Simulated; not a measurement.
Input:

Input:
```yaml
crystal:
  lattice:
    - [2.9619423069, 0.0, 0.0]
    - [-1.4809711534, 2.5651172823, 0.0]
    - [0.0, 0.0, 41.0]
  periodic: [true, true, false]
  atoms:
    - { symbol: N, position: [0.3333333333, 0.6666666667, 0.4095433937] }
    - { symbol: Ge, position: [0.6666666667, 0.3333333333, 0.4245306134] }
    - { symbol: N, position: [0.6666666667, 0.3333333333, 0.4703140679] }
    - { symbol: W, position: [0.0, 0.0, 0.5] }
    - { symbol: N, position: [0.6666666667, 0.3333333333, 0.5296859321] }
    - { symbol: Ge, position: [0.6666666667, 0.3333333333, 0.5754693866] }
    - { symbol: N, position: [0.3333333333, 0.6666666667, 0.5904566063] }
kpoints:
  mp_grid: { grid: [18, 18, 1] }
basis: { xc_grid: 2 }
hamiltonian:
  xc: pbe
  pseudopotentials: { kind: paw }
scf:
  occupations: { method: gaussian, width: 0.005 }
relax:
  f_tol: 0.005
  max_steps: 150
output:
  eigenvalues: true
  stress: true
  write_potential: true
  volumetric_format: []
```

Output (shortened):

```
WARN output.stress: scf.convergence.dr2_threshold = 2.5e-8 eV (the default of a walk held to its f_tol) is looser than the 7e-10 eV advised for a printed …
Pseudopotential: N, paw, valence charge 5
Pseudopotential: Ge, paw, valence charge 14
Pseudopotential: W, paw, valence charge 14
Functional definition: PBE
Crystal: 7 atoms, lattice volume = 311.507 Å³
Basis set: ecut = 420 eV, 5957 PW (Γ), exchange–correlation on 40×40×576 points (8 copies of the dense FFT grid, shifted against one another)
Bands: 38, of which v1, the nominal top of the filled ones, is band 31 counted from 1 (30 counted from 0)
Symmetry: 12 space group operations
Space group: P-6m2 (ITA 187), of the structure as read, at distance tolerance 6.8e-5 Å
k-points: 37 of 324 (time reversal used)
SCF iter   1: F=—  HF=-20512.132005 eV  |F-HF|=—  |Δ(HF+E_count)|=         —  Δρ=2.34e-3  dr2=1.62e-2  ethr=1.77e-3  ⟨swp⟩=13.9  Hψ=9844  notcnv=0
preconditioner: auto → Resta (q_TF=auto, 2.085 Å⁻¹)
SCF iter   2: F=—  HF=-20512.135224 eV  |F-HF|=—  |Δ(HF+E_count)|=   3.22e-3  Δρ=1.55e-3  dr2=6.52e-3  ethr=2.61e-5  ⟨swp⟩=5.6  Hψ=4966  notcnv=0  defer=51
SCF iter   3: F=—  HF=-20512.135680 eV  |F-HF|=—  |Δ(HF+E_count)|=   4.56e-4  Δρ=8.46e-4  dr2=2.19e-3  ethr=1.05e-5  ⟨swp⟩=4.5  Hψ=2791  notcnv=0  defer=51
SCF iter   4: F=—  HF=-20512.136171 eV  |F-HF|=—  |Δ(HF+E_count)|=   4.91e-4  Δρ=3.32e-4  dr2=2.37e-4  ethr=3.53e-6  ⟨swp⟩=4.7  Hψ=3210  notcnv=0  defer=51
SCF iter   5: F=—  HF=-20512.136492 eV  |F-HF|=—  |Δ(HF+E_count)|=   3.21e-4  Δρ=1.08e-4  dr2=1.87e-5  ethr=3.83e-7  ⟨swp⟩=3.6  Hψ=3658  notcnv=0  defer=51
SCF iter   6: F=—  HF=-20512.136508 eV  |F-HF|=—  |Δ(HF+E_count)|=   1.61e-5  Δρ=4.04e-5  dr2=2.82e-6  ethr=3.02e-8  ⟨swp⟩=3.6  Hψ=3271  notcnv=0  defer=51
iter 7 did not close the SCF: its close was put off until two iterations running show no level that it waits for move by more than its bar …
SCF iter   7: F=-20512.136510 eV  HF=-20512.136509 eV  |F-HF|=4.96e-7  |Δ(HF+E_count)|=   1.74e-6  Δρ=1.48e-5  dr2=2.74e-7  ethr=1.01e-9  ⟨swp⟩=32.5  Hψ=19022  notcnv=0
iter 8 did not close the SCF: its close was put off until two iterations running show no level that it waits for move by more than its bar …
SCF iter   8: F=-20512.136510 eV  HF=-20512.136510 eV  |F-HF|=7.88e-8  |Δ(HF+E_count)|=   4.58e-7  Δρ=3.54e-6  dr2=2.73e-8  ethr=4.42e-10  ⟨swp⟩=14.3  Hψ=14156  notcnv=0
SCF iter   9: F=-20512.136510 eV  HF=-20512.136510 eV  |F-HF|=1.69e-8  |Δ(HF+E_count)|=   7.07e-8  Δρ=8.62e-7  dr2=1.16e-9  ethr=4.41e-11  ⟨swp⟩=13.0  Hψ=12977  notcnv=0
SCF 1 converged in 9 iterations: F = -20512.136510 eV  dr2 = 1.16e-9
relax step   1: F+E_penalty+E_count = -20512.13650994 eV  Δ(F+E_penalty+E_count) = +0.000e0 eV  max|allowed force component| = 5.009e-1 eV/Å  Δτ_max = 0.0000 Å  (9 SCF iters, dr2 threshold 6.25e-7 eV, accepted)
Crystal: 7 atoms, lattice volume = 311.507 Å³
iter 1 solved again at ethr=4.46e-5 eV; its pass at ethr=3.10e-3 eV (dr2=2.76e-2 eV) is discarded
SCF iter   1: F=—  HF=-20512.162809 eV  |F-HF|=—  |Δ(HF+E_count)|=         —  Δρ=3.40e-3  dr2=2.87e-2  ethr=4.46e-5  ⟨swp⟩=4.1  Hψ=5619  notcnv=0  defer=50
preconditioner: auto → Resta (q_TF=auto, 2.085 Å⁻¹)
SCF iter   2: F=—  HF=-20512.155485 eV  |F-HF|=—  |Δ(HF+E_count)|=   7.32e-3  Δρ=1.40e-3  dr2=5.28e-3  ethr=4.46e-5  ⟨swp⟩=4.1  Hψ=2860  notcnv=0  defer=50
SCF iter   3: F=—  HF=-20512.155391 eV  |F-HF|=—  |Δ(HF+E_count)|=   9.39e-5  Δρ=9.55e-4  dr2=3.81e-3  ethr=8.52e-6  ⟨swp⟩=4.8  Hψ=3164  notcnv=0  defer=50
SCF iter   4: F=—  HF=-20512.154881 eV  |F-HF|=—  |Δ(HF+E_count)|=   5.10e-4  Δρ=3.24e-4  dr2=2.04e-4  ethr=6.15e-6  ⟨swp⟩=4.2  Hψ=2554  notcnv=0  defer=50
SCF iter   5: F=—  HF=-20512.154896 eV  |F-HF|=—  |Δ(HF+E_count)|=   1.46e-5  Δρ=1.10e-4  dr2=2.36e-5  ethr=3.28e-7  ⟨swp⟩=3.3  Hψ=3219  notcnv=0  defer=50
SCF iter   6: F=-20512.154890 eV  HF=-20512.154896 eV  |F-HF|=6.56e-6  |Δ(HF+E_count)|=   6.05e-7  Δρ=5.38e-5  dr2=8.42e-6  ethr=2.53e-8  ⟨swp⟩=33.5  Hψ=21970  notcnv=0
SCF 2 converged in 6 iterations: F = -20512.154890 eV  dr2 = 8.42e-6
relax step   2: F+E_penalty+E_count = -20512.15488981 eV  Δ(F+E_penalty+E_count) = -1.838e-2 eV  max|allowed force component| = 2.968e-1 eV/Å  Δτ_max = 0.0394 Å  (6 SCF iters, dr2 threshold 1.57e-5 eV, accepted)
Crystal: 7 atoms, lattice volume = 311.507 Å³
SCF iter   1: F=—  HF=-20512.161116 eV  |F-HF|=—  |Δ(HF+E_count)|=         —  Δρ=1.09e-3  dr2=5.02e-3  ethr=3.37e-5  ⟨swp⟩=4.2  Hψ=3294  notcnv=0  defer=51
preconditioner: auto → Resta (q_TF=auto, 2.085 Å⁻¹)
SCF iter   2: F=—  HF=-20512.159932 eV  |F-HF|=—  |Δ(HF+E_count)|=   1.18e-3  Δρ=6.24e-4  dr2=1.19e-3  ethr=8.10e-6  ⟨swp⟩=5.0  Hψ=3408  notcnv=0  defer=52
SCF iter   3: F=—  HF=-20512.159839 eV  |F-HF|=—  |Δ(HF+E_count)|=   9.24e-5  Δρ=2.96e-4  dr2=6.92e-4  ethr=1.92e-6  ⟨swp⟩=4.5  Hψ=3141  notcnv=0  defer=52
SCF iter   4: F=—  HF=-20512.159734 eV  |F-HF|=—  |Δ(HF+E_count)|=   1.05e-4  Δρ=1.41e-4  dr2=2.35e-5  ethr=1.12e-6  ⟨swp⟩=3.2  Hψ=2106  notcnv=0  defer=52
iter 5 did not close the SCF: its close was put off until two iterations running show no level that it waits for move by more than its bar …
SCF iter   5: F=-20512.159739 eV  HF=-20512.159741 eV  |F-HF|=2.16e-6  |Δ(HF+E_count)|=   7.01e-6  Δρ=3.47e-5  dr2=3.42e-6  ethr=8.88e-9  ⟨swp⟩=31.5  Hψ=22099  notcnv=0
SCF iter   6: F=-20512.159741 eV  HF=-20512.159741 eV  |F-HF|=5.52e-7  |Δ(HF+E_count)|=   1.79e-7  Δρ=1.63e-5  dr2=8.91e-7  ethr=5.52e-9  ⟨swp⟩=17.6  Hψ=17035  notcnv=0
SCF 3 converged in 6 iterations: F = -20512.159741 eV  dr2 = 8.91e-7
relax step   3: F+E_penalty+E_count = -20512.15974054 eV  Δ(F+E_penalty+E_count) = -4.851e-3 eV  max|allowed force component| = 8.420e-2 eV/Å  Δτ_max = 0.0121 Å  (6 SCF iters, dr2 threshold 5.50e-6 eV, accepted)
Crystal: 7 atoms, lattice volume = 311.507 Å³
SCF iter   1: F=—  HF=-20512.160077 eV  |F-HF|=—  |Δ(HF+E_count)|=         —  Δρ=5.35e-4  dr2=8.16e-4  ethr=2.36e-5  ⟨swp⟩=3.4  Hψ=2916  notcnv=0  defer=52
preconditioner: auto → Resta (q_TF=auto, 2.085 Å⁻¹)
SCF iter   2: F=—  HF=-20512.159913 eV  |F-HF|=—  |Δ(HF+E_count)|=   1.64e-4  Δρ=3.04e-4  dr2=3.98e-4  ethr=1.32e-6  ⟨swp⟩=4.7  Hψ=3533  notcnv=0  defer=51
SCF iter   3: F=—  HF=-20512.160038 eV  |F-HF|=—  |Δ(HF+E_count)|=   1.25e-4  Δρ=1.54e-4  dr2=6.58e-5  ethr=6.42e-7  ⟨swp⟩=3.2  Hψ=2489  notcnv=0  defer=51
SCF iter   4: F=—  HF=-20512.160032 eV  |F-HF|=—  |Δ(HF+E_count)|=   6.09e-6  Δρ=7.68e-5  dr2=8.52e-6  ethr=1.06e-7  ⟨swp⟩=3.4  Hψ=2489  notcnv=0  defer=51
SCF iter   5: F=—  HF=-20512.160033 eV  |F-HF|=—  |Δ(HF+E_count)|=   5.20e-7  Δρ=3.08e-5  dr2=2.97e-6  ethr=1.37e-8  ⟨swp⟩=3.2  Hψ=2856  notcnv=0  defer=51
SCF iter   6: F=-20512.160032 eV  HF=-20512.160032 eV  |F-HF|=1.48e-8  |Δ(HF+E_count)|=   4.31e-7  Δρ=6.85e-6  dr2=6.17e-8  ethr=9.21e-10  ⟨swp⟩=26.1  Hψ=18899  notcnv=0
SCF 4 converged in 6 iterations: F = -20512.160032 eV  dr2 = 6.17e-8
relax step   4: F+E_penalty+E_count = -20512.16003212 eV  Δ(F+E_penalty+E_count) = -2.916e-4 eV  max|allowed force component| = 2.581e-2 eV/Å  Δτ_max = 0.0063 Å  (6 SCF iters, dr2 threshold 5.71e-7 eV, accepted)
Crystal: 7 atoms, lattice volume = 311.507 Å³
SCF iter   1: F=—  HF=-20512.159894 eV  |F-HF|=—  |Δ(HF+E_count)|=         —  Δρ=1.27e-4  dr2=4.59e-5  ethr=7.29e-7  ⟨swp⟩=2.4  Hψ=2855  notcnv=0  defer=51
preconditioner: auto → Resta (q_TF=auto, 2.085 Å⁻¹)
SCF iter   2: F=—  HF=-20512.160065 eV  |F-HF|=—  |Δ(HF+E_count)|=   1.71e-4  Δρ=7.07e-5  dr2=2.18e-5  ethr=7.40e-8  ⟨swp⟩=3.9  Hψ=3085  notcnv=0  defer=51
SCF iter   3: F=—  HF=-20512.160062 eV  |F-HF|=—  |Δ(HF+E_count)|=   2.86e-6  Δρ=3.56e-5  dr2=3.54e-6  ethr=3.52e-8  ⟨swp⟩=3.1  Hψ=2193  notcnv=0  defer=51
SCF iter   4: F=—  HF=-20512.160062 eV  |F-HF|=—  |Δ(HF+E_count)|=   3.16e-7  Δρ=1.79e-5  dr2=4.67e-7  ethr=5.70e-9  ⟨swp⟩=3.5  Hψ=2476  notcnv=0  defer=51
SCF iter   5: F=—  HF=-20512.160062 eV  |F-HF|=—  |Δ(HF+E_count)|=   2.45e-8  Δρ=7.27e-6  dr2=1.68e-7  ethr=7.53e-10  ⟨swp⟩=3.2  Hψ=2800  notcnv=0  defer=51
SCF iter   6: F=-20512.160062 eV  HF=-20512.160062 eV  |F-HF|=2.29e-10  |Δ(HF+E_count)|=   2.43e-8  Δρ=1.56e-6  dr2=3.31e-9  ethr=8.65e-11  ⟨swp⟩=20.7  Hψ=16203  notcnv=0
SCF 5 converged in 6 iterations: F = -20512.160062 eV  dr2 = 3.31e-9
relax step   5: F+E_penalty+E_count = -20512.16006215 eV  Δ(F+E_penalty+E_count) = -3.003e-5 eV  max|allowed force component| = 7.220e-5 eV/Å  Δτ_max = 0.0015 Å  (6 SCF iters, accepted)
WARN: The output density's exchange-correlation potential varies sharply where the density is thin …
the relaxation is at rest under the 12 symmetry operations that the run kept from its start: a minimum is not shown …
SCF converged after 6 iterations
Free energy (F): -20512.160062 eV
Harris-Foulkes:  -20512.160062 eV  (|F-HF|=2.29e-10)
Internal energy: -20512.160062 eV  (E = F + TS)
E sigma→0 (E₀):  -20512.160062 eV
Fermi energy:    -4.646972 eV
--- Per-component energies (eV) ---
  E_band       = -1490.124297
  E_kinetic    = 1202.363057
  E_local      = -334776.481397  (includes V_loc(G=0)·N_el)
  E_nonlocal   = 1029.677135
  E_hartree    = 166285.296575
  E_xc         = -659.477533
  E_vxc        = -675.390719  (∫ρ·V_xc dr)
  E_paw        = -13119.595712  (= ΣΔE_a)
  E_vpaw       = -840.882232  (= ΣTr[D̂ρ^β])
  E_aug_tail   = 0.000970  (compensation charges beyond the density's cutoff)
  E_ewald      = 159526.056841
  E_smearing   =  0.000000  (= −TS)
  E_closure    =  0.000000  (closes the sum)
  Σ components = -20512.160062   (vs F -20512.160062, Δ=0.00e0)
  [band-id]    e_kinetic+e_local+e_nonlocal+2·e_hartree+e_vxc+e_vpaw+e_augmentation_tail = -1490.120035   (vs E_band -1490.124297, Δ=4.26e-3)
--- Forces (eV/Å), atoms counted from 1 ---
  atom   1  N      0.00000000     0.00000000    -0.00007220
  atom   2  Ge     0.00000000     0.00000000    -0.00006607
  atom   3  N      0.00000000     0.00000000     0.00002907
  atom   4  W      0.00000000     0.00000000     0.00000000
  atom   5  N      0.00000000     0.00000000    -0.00002907
  atom   6  Ge     0.00000000     0.00000000     0.00006607
  atom   7  N      0.00000000     0.00000000     0.00007220
  max |Σ_I F_I| component: 2.13e-16 eV/Å
--- 2D stress c σ (N/m, compression-positive) ---
       12.824949       0.000000       0.000000
        0.000000      12.824949       0.000000
        0.000000       0.000000       0.000000
  P = ½ c Tr σ = 12.8249 N/m
--- Band table (eV; the first three rows and the last of 37) ---
  k-point 0: bands = ["-79.9729", "-44.2302", "-43.9627", "-43.9627", "-31.0864", "-31.0849", "-31.0583", "-31.0583", "-31.0583", "-31.0583", "-30.8694", "-30.8694", "-30.8693", "-30.8693", "-24.4784", "-24.3552", "-22.2006", "-20.4032", "-14.8812", …
  k-point 1: bands = ["-79.9715", "-44.2261", "-43.9852", "-43.9676", "-31.0907", "-31.0896", "-31.0544", "-31.0544", "-31.0533", "-31.0530", "-30.8714", "-30.8714", "-30.8696", "-30.8696", "-24.4236", "-24.3026", "-22.1496", "-20.3975", "-14.8264", …
  k-point 2: bands = ["-79.9674", "-44.2143", "-44.0495", "-43.9818", "-31.1013", "-31.1007", "-31.0433", "-31.0433", "-31.0406", "-31.0400", "-30.8773", "-30.8773", "-30.8703", "-30.8703", "-24.2606", "-24.1456", "-22.0026", "-20.3819", "-14.6731", …
  k-point 36: bands = ["-79.9203", "-44.5004", "-44.4109", "-44.0754", "-31.1479", "-31.1479", "-30.9750", "-30.9748", "-30.9414", "-30.9408", "-30.9023", "-30.9022", "-30.8997", "-30.8996", "-20.8390", "-20.8377", "-20.6455", "-20.6040", "-15.5240", …
--- Relaxed structure (5 steps of the walk, 5 accepted, 0 SCFs on fresh bases) ---
  F+E_penalty+E_count = -20512.16006215 eV   max|allowed force component| = 7.220e-5 eV/Å
  cell:  # Å, volume = 311.5069 Å³
    - [2.9619423068888664, -2.8867595110924846e-11, 0.0]
    - [-1.4809711534194332, 2.565117282324076, 0.0]
    - [0.0, 0.0, 41.0]
  atoms:
    - { symbol: N, position: [0.33333333333333315, 0.6666666666666665, 0.4083699664240596] }
    - { symbol: Ge, position: [0.6666666666666665, 0.3333333333333332, 0.4242248460119824] }
    - { symbol: N, position: [0.6666666666666665, 0.3333333333333332, 0.4698927706182857] }
    - { symbol: W, position: [-5.2867763078234654e-17, -4.758098676895716e-17, 0.49999999999999994] }
    - { symbol: N, position: [0.6666666666666665, 0.3333333333333332, 0.5301072293817143] }
    - { symbol: Ge, position: [0.6666666666666665, 0.3333333333333332, 0.5757751539880175] }
    - { symbol: N, position: [0.33333333333333315, 0.6666666666666665, 0.5916300335759402] }
```

Cost: roughly 4 core-minutes on shared cores.

This run is a variant of the relaxed cell: strain -2 % along x, -2 % along y, atoms relaxed.

The layer was typed in or built on a layer type; whether it exists free-standing was not checked. The strained cell keeps its size and symmetry.

Potentials: the later of the program's two PAW sets.

The program is a plane-wave DFT code.
